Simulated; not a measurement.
Rb2InAgCl6 in space group Fm-3m (No. 225; Rb on 8c, In on 4a, Ag on 4b, Cl on 24e) under volume change, PBE in a plane-wave PAW code, atoms relaxed at each volume in a fixed cubic cell.

```csv
V (Å³/atom),E − E(relaxed) (meV/atom),P (GPa),gap on the k-mesh (eV)
26.774,23.6,3.18,0.88
27.657,9.7,1.90,0.91
28.540,2.2,0.85,0.94
29.422,0.0,-0.01,0.98
30.305,2.0,-0.71,1.03
31.188,7.5,-1.27,1.08
32.070,15.8,-1.72,1.14
```

What does a third-order Birch–Murnaghan fit give for V₀, B₀ and B′?

V₀ = 29.42 Å³/atom, B₀ = 25.7 GPa, B′ = 5.8.

How does the gap respond to pressure near equilibrium?

dE_g/d ln V ≈ 1.5 eV, so dE_g/dP = −(dE_g/d ln V)/B₀ ≈ -57 meV/GPa (for the gap sampled on this mesh).

The workflow started from a Materials Project entry (that database holds measured and hypothetical structures alike); the Crystallography Open Database copy checked does not list it. Its standing as an ambient phase is unchecked. Symmetry was held in the PBE relaxation; its stability against distortions is not shown here. No spin polarisation was allowed. Scalar-relativistic: spin–orbit coupling is off unless named, which matters more the heavier the elements.

Potentials: the later of the program's two PAW sets.
